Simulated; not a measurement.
Computed properties of ZrO2

ZrO2:
```
CELL_PARAMETERS angstrom
      5.07130     0.00000     0.00000
      0.00000    10.04427     0.00000
      0.00000     0.00000     5.24856
ATOMIC_POSITIONS crystal
  Zr 0.75255 0.38467 0.96506
  Zr 0.24745 0.61533 0.03494
  Zr 0.74745 0.61533 0.46506
  Zr 0.25255 0.38467 0.53494
  Zr 0.25255 0.11533 0.03494
  Zr 0.74745 0.88467 0.96506
  Zr 0.24745 0.88467 0.53494
  Zr 0.75255 0.11533 0.46506
  O  0.62793 0.29013 0.62496
  O  0.37207 0.70987 0.37504
  O  0.87207 0.70987 0.12496
  O  0.12793 0.29013 0.87504
  O  0.12793 0.20987 0.37504
  O  0.87207 0.79013 0.62496
  O  0.37207 0.79013 0.87504
  O  0.62793 0.20987 0.12496
  O  0.99770 0.47743 0.26122
  O  0.00230 0.52257 0.73878
  O  0.50230 0.52257 0.76122
  O  0.49770 0.47743 0.23878
  O  0.49770 0.02257 0.73878
  O  0.50230 0.97743 0.26122
  O  0.00230 0.97743 0.23878
  O  0.99770 0.02257 0.76122
```

Space group Pbca (No. 61); conventional cell a = 5.071 Å, b = 10.044 Å, c = 5.249 Å, α = 90.00°, β = 90.00°, γ = 90.00°.

Method: PBEsol in a plane-wave PAW code. Geometry: relaxed at this level of theory. Other levels are named where they apply.

Cell and energy:

* **Volume per atom**: 11.14 Å³
* **Density**: 6.12 g/cm³
* **Formation energy from the elements (no fitted shifts)**: -3.46 eV/atom

Electronic structure:

* **Band gap**: 3.74 eV (indirect)
* **Valence-band maximum**: on the Γ–Z line, 18 % of the way from Γ (k = 0.000, 0.000, -0.089 in fractions of the reciprocal vectors)
* **Conduction-band minimum**: off the standard path, at k = (0.380, 0.000, -0.151) in fractions of the reciprocal vectors
* **Smallest direct gap on the standard path**: 3.88 eV
* **Electron effective mass**: 0.88, 1.1, 7.0 mₑ (principal values)
* **Hole effective mass**: 1.1, 3.0, 3.2 mₑ (principal values)
* **HSE06 gap on the PBEsol cell**: 5.43 eV

Mechanics:

- Bulk modulus (Birch–Murnaghan fit) = 211 GPa
- Pressure derivative B′ = 2.8

The workflow started from a Materials Project entry (that database holds measured and hypothetical structures alike); the Crystallography Open Database copy checked does not list it. It is not the phase usual at ambient conditions (space group No. 14). The PBEsol relaxation kept the symmetry of its start; whether a distortion lowers the energy is not shown. No spin polarisation was allowed. The references are the lowest solids computed at this level, not always the standard phases (solids in place of the gases). Spin–orbit coupling is left out wherever it is not named.

Potentials: the earlier of the program's two PAW sets. The files were generated under PBE; for other functionals the program regenerates the frozen cores, and for LDA and PBEsol the local potential too.
